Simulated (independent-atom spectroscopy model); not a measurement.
# Ta₅Ga₃: neutron scattering length density

Material: Ta₅Ga₃, density 13.713 g/cm³ (from a cell in the Crystallography Open Database). Computed from tabulated neutron scattering lengths and cross sections; absorption goes as the wavelength, and magnetic scattering is left out.

Wavelength 0.5 Å.

| Item | Value |
| --- | --- |
| Scattering length density | 4.18 × 10⁻⁶ Å⁻² |
| Critical q | 0.0145 Å⁻¹ |
| Absorption coefficient | 0.229 cm⁻¹ |
| Incoherent coefficient | 0.00393 cm⁻¹ |
| N × coherent cross section (no crystal structure) | 0.371 cm⁻¹ |
| 1/e length, absorption and incoherent | 42.9 mm |
| X-ray scattering length density at Cu Kα (rₑNΣf₁, Henke) | 89.1 × 10⁻⁶ Å⁻² |
